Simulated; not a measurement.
# RaTe, relaxed from a CuPt-type start to space group Fm-3m (read at 0.02 Å)

The computed numbers are results of PBEsol, scalar-relativistic (no spin polarisation) in a plane-wave PAW code at 600 eV, 6×6×6 k-mesh, Gaussian smearing of 0.05 eV. The datasets are the program's generated set soft_2.

```
Ra Te
1.0
     2.52515    1.45789    4.12470
    -2.52515    1.45789    4.12470
     0.00000   -2.91579    4.12470
Ra Te
1 1
Direct
  0.50000 0.50000 0.50000
  0.00000 0.00000 0.00000
```

This is a trial structure: the heavier alkaline earths' oxides and chalcogenides take the rock-salt structure.

The cell has space group Fm-3m (read at 0.01 Å). In it the stress is 0.00, 0.00, 0.00, 0.00, 0.00, 0.00 GPa and the largest force component 0.000 eV/Å. Each change below starts from this cell, without further relaxation. Stress is in GPa, positive in compression, in the order xx, yy, zz, yz, xz, xy; energies are counted from the cell above.

What happens when atom 2 (Te) is moved by 0.20 Å along y?

The energy changes by 40.5 meV per cell, and the force on it along the shift is -0.413 eV/Å (−F/u = 2.07 eV/Å²). Stress: 0.11, 0.34, 0.35, 0.35, 0.00, 0.00. The gap on the mesh goes from 1.71 eV to 1.79 eV.
```tsv
atom	Fx (eV/Å)	Fy	Fz
Ra1	0.000	0.414	0.017
Te2	0.000	-0.413	-0.017
```
In a harmonic crystal the energy would rise by −½F·u = ½ × 2.07 × 0.20² eV = 41.3 meV, which matches.

What stress follows from an engineering strain of 3 % in xx, atoms carried along?

-1.40, -0.44, -0.63, 0.26, 0.00, 0.00 GPa; the energy changes by 12.2 meV per cell. The gap on the mesh goes from 1.71 eV to 1.73 eV.
The change of the stress over the strain gives a clamped-atom stiffness of about 47 GPa for this component, a secant value that lies under the elastic constant in tension and over it in compression, by several per cent for each per cent of strain.
In a harmonic crystal the energy would rise by V(½Cε² − σ₀ε), with σ₀ the stress of the unstrained cell, = 11.9 meV, which matches.

Semilocal functionals underestimate band gaps, commonly by a third or more. Spin–orbit coupling, which matters for such heavy elements, is left out.

Timing: 3 timed runs behind this (PBEsol single point; inputs of 2 atoms) took 3.2 to 4.5 s of wall time each, on 4 threads of Intel Xeon Platinum 8581C (Emerald Rapids). Launch command: `dft run input.yaml --threads 4 --pin off --max-ram 4096MiB --backend cpu --events-out ev --progress --plain --runs-dir out`. The hosts were shared, so the times are rough. The program was a development build.
